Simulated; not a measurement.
**How far is this Ta4H from the hull?**

All numbers below come from DFT PBE, scalar-relativistic, plane waves, PAW. Settings: cutoff 420 eV, Γ-centred meshes spaced at most about 0.3 Å⁻¹, and about 0.25 Å⁻¹ or finer for metals (2π included), Gaussian smearing. No spin polarisation.

Formation energies are uncorrected and refer to the elements' standard structures at the same level (H₂ as a molecule).

Temperature and zero-point effects are left out. These runs have no spin–orbit coupling, which can matter for Ta. With hydrogen, zero-point motion can shift formation energies by some tens of meV/atom.

The competitors are the elements and 2 reference phases of this chemical system (from databases or known types: Ta2H, TaH2), relaxed at the same level; other known phases may be missing.

The candidate was reached from: Co4H type (P-3m1).

```
CELL_PARAMETERS angstrom
2.91861 0.00000 0.00000
-1.45931 2.52759 0.00000
0.00000 0.00000 10.39890
ATOMIC_POSITIONS crystal
Ta 0.33333 0.66667 0.87041
Ta 0.33333 0.66667 0.37601
Ta 0.66667 0.33333 0.12959
Ta 0.66667 0.33333 0.62399
H 0.00000 0.00000 0.00000
```

Task: Where does it stand against these competitors?

Result: Not stable. Its formation energy is 0.166 eV/atom. The lowest competing mixture at this composition is this:

```csv
phase,space group,source,share of atoms,ΔE_f (eV/atom)
Ta,-,element,0.4000,-0.0011
Ta2H,C222 (No. 21),Materials Project,0.6000,-0.158
```

The lowest database cell of Ta (-0.0011) lies slightly below the reference, hence the non-zero entry.

The mixture lies at -0.095 eV/atom, and the candidate lies 0.26 eV/atom above it. The candidate matches no cell in the subsets of the Crystallography Open Database and the Materials Project at hand. The margin is far too high for a likely synthesis.
